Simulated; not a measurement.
# Bi₂NiTe₄ as a free-standing sheet: computed properties

Bi$_{2}$NiTe$_{4}$:
```
CELL_PARAMETERS angstrom
      4.22289     0.00000     0.00000
     -2.11145     3.65713     0.00000
      0.00000     0.00000    48.00000
ATOMIC_POSITIONS crystal
  Te 0.00000 0.00000 0.61073
  Bi 0.66667 0.33333 0.42619
  Te 0.66667 0.33333 0.52840
  Bi 0.33333 0.66667 0.57381
  Te 0.33333 0.66667 0.47160
  Ni 0.00000 0.00000 0.50000
  Te 0.00000 0.00000 0.38927
```
The run is spin-polarised; directions of the spins, atom by atom: 0 0 0 0 0 ↑ 0.
The layer is periodic in x and y and isolated along z.

Method: r²SCAN+D4 in a plane-wave PAW code. Lattice and atoms are relaxed at this level; other levels are named.

### Structure

```json
{
  "In-plane lattice": "a = 4.223 Å",
  "distance_between_the_outermost_nuclei": "10.63 Å"
}
```

### Electronic structure

```json
{
  "band_gap": "0.59 eV (indirect)",
  "valence_band_maximum": "on the K–Γ line, 57 % of the way from K",
  "conduction_band_minimum": "on the Γ–M line, 65 % of the way from Γ",
  "Ionisation potential (Kohn–Sham)": "4.84 eV",
  "Electron affinity (Kohn–Sham)": "4.25 eV",
  "Electron effective mass, in the valley on the Γ–M line, 65 % of the way from Γ": "0.40 along x, 0.72 along y (mₑ)",
  "Hole effective mass, in the valley on the K–Γ line, 57 % of the way from K": "0.25 along x, 0.50 along y (mₑ; from the curvature along x and y, which are not the principal axes of this valley, so these are not its lightest and heaviest masses)"
}
```

### Magnetism

```json
{
 "magnetic_order": "ferromagnetic",
 "net_moment": "0.29 μB per atom"
}
```

### Charges

```json
{
 "bader_charges": "Te -0.55 to -0.43, Bi +0.76, Ni +0.45 e"
}
```

Space group P-3m1 (MnBi2Te4-type). The layer was typed in or built on a layer type; whether it exists free-standing was not checked. The r²SCAN+D4 relaxation kept the symmetry of its start; its stability against distortions is not shown here. The final state is ferromagnetic, the only order run, not a proven ground state. The cell computed holds one magnetic atom, so no antiferromagnetic order was within reach. Other orbital occupations within this spin state were not tried. No Hubbard U is applied. Scalar-relativistic: spin–orbit coupling is off unless named, which matters more the heavier the elements.

Potentials: the later of the program's two PAW sets.
